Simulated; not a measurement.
Ag$_{2}$S in space group Cmcm (No. 63; Ag on 4a, Ag on 4c, S on 4c) at seven volumes, plane-wave PAW PBEsol, shape and atoms relaxed at each. One row is withheld.

| V (Å³/atom) | P (GPa) | gap on the k-mesh (eV) |
|---|---|---|
| 17.642 | 2.89 | 0.28 |
| 18.223 | 1.80 | 0.52 |
| 18.805 | 0.79 | 0.76 |
| 19.387 | 0.00 | 0.95 |
| 19.968 | ? | ? |
| 20.550 | -0.71 | 0.88 |
| 21.131 | -1.06 | 0.84 |

Question: Fit the shown pressures and predict the withheld one.

Answer: P = (3/2)B₀(x^(7/2) − x^(5/2))[1 + (3/4)(B′ − 4)(x − 1)] with x = (V₀/V)^(2/3). Least squares on the six rows gives V₀ = 19.481 Å³/atom, B₀ = 19.0 GPa, B′ = 9.39. At V = 19.968, x = 0.9837 and P = -0.42 GPa. The run itself gave -0.35 GPa.

Question: Do the same for the gap.

Answer: A parabola in y = ln(V/V₀) gives E_g = 0.91 + (2.4)y + (-42)y² eV; at y = 0.0247 that is 0.94 eV. The run gave 0.93 eV.

The first step of the workflow began from a Materials Project structure, measured or hypothetical; the Crystallography Open Database copy checked does not list it. COD files the formula under space group No. 4, 14, so this cell is another polymorph or a model. Whether it is the stable phase at ambient conditions was not checked. The cell was relaxed with PBEsol under the symmetry of its start; of distortions, only those at the zone centre were tested. The run is not spin-polarised. Spin–orbit coupling is left out wherever it is not named.

Potentials: the later of the program's two PAW sets.
